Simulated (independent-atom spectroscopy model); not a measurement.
**LiVPO₄F: ion backscattering**

Material: LiVPO₄F, density 3.104 g/cm³ (from a DFT-relaxed cell). Calculated for a thin film: kinematic factor at the mean atomic weight, Rutherford cross section in the laboratory frame with L'Ecuyer screening, area = atoms × cross section. Energy loss, isotope splitting and nuclear resonances are left out, resolution is ideal, and atoms about as light as the ion give no peak.

Conditions: 2.3 MeV ⁴He ions, scattering angle 160°.

```
energy (keV)  assignment  relative intensity  kinematic factor  cross section (b/sr)
         178          Li                0.80            0.0773               0.00435
         853           O                43.4            0.3708                0.0590
        1003           F                14.3            0.4360                0.0774
        1389           P                41.7            0.6040                 0.227
        1695           V               100.0            0.7368                 0.543
```
